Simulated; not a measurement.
NdHg:
```yaml
crystal:
  lattice:
    - [3.87109, 0.00000, 0.00000]
    - [0.00000, 3.87109, 0.00000]
    - [0.00000, 0.00000, 3.87109]
  atoms:
    - { symbol: Hg, position: [0.00000, 0.00000, 0.00000] }
    - { symbol: Nd, position: [0.50000, 0.50000, 0.50000], spin: 3.8 }
```

Relaxed with r²SCAN. Special points in fractions of this cell's reciprocal vectors: Γ (0.000, 0.000, 0.000); X (0.000, 0.500, 0.000); M (0.500, 0.500, 0.000); R (0.500, 0.500, 0.500).

Problem. List the band energies nearest the Fermi level at these points for DFT-r²SCAN with PAW potentials.

Solution. In eV from the Fermi level; about four levels below and three above (degenerate sets whole), none deeper than 8.9 eV; points with the same levels are listed once.

```json
[
 {"k": "Γ ↑", "below": "-0.82 -0.82 -0.73 -0.07", "above": "0.36 0.36 1.64"},
 {"k": "X ↑", "below": "-0.77 -0.71 -0.69 0.00", "above": "0.29 1.16 1.18"},
 {"k": "M ↑", "below": "-0.82 -0.78 -0.32 -0.03", "above": "0.33 0.82 1.83"},
 {"k": "R ↑", "below": "-2.00 -2.00 -0.80 -0.80 -0.35", "above": "0.12 1.79 2.12 2.12"},
 {"k": "Γ ↓", "below": "-7.51 -7.51 -7.51 -7.32", "above": "0.99 0.99 2.71"},
 {"k": "X ↓", "below": "-7.52 -7.48 -4.80 -2.61", "above": "0.97 1.69 1.70"},
 {"k": "M ↓", "below": "-7.70 -7.70 -7.19 -4.78", "above": "0.26 0.27 1.48"},
 {"k": "R ↓", "below": "-2.70 -1.67 -1.67 -1.67", "above": "3.00 3.19 3.19"}
]
```

The lattice and atomic positions have space group Pm-3m (CsCl type), but the 4f state found here breaks the cubic symmetry: it splits levels at Γ that a cubic state would keep threefold degenerate. The workflow started from an entry of the Crystallography Open Database (COD). Its standing as an ambient phase is unchecked. Symmetry was held in the r²SCAN relaxation; whether a distortion lowers the energy is not shown. Magnetic state: ferromagnetic, the only order run, not a proven ground state. The cell computed holds one magnetic atom, so no antiferromagnetic order was within reach. Caveat: open 4f shells can settle in a state that is not the lowest. Other orbital occupations within this spin state were not tried. No Hubbard U is applied. Scalar-relativistic: spin–orbit coupling is off unless named, which matters more the heavier the elements.

Potentials: the later of the program's two PAW sets.
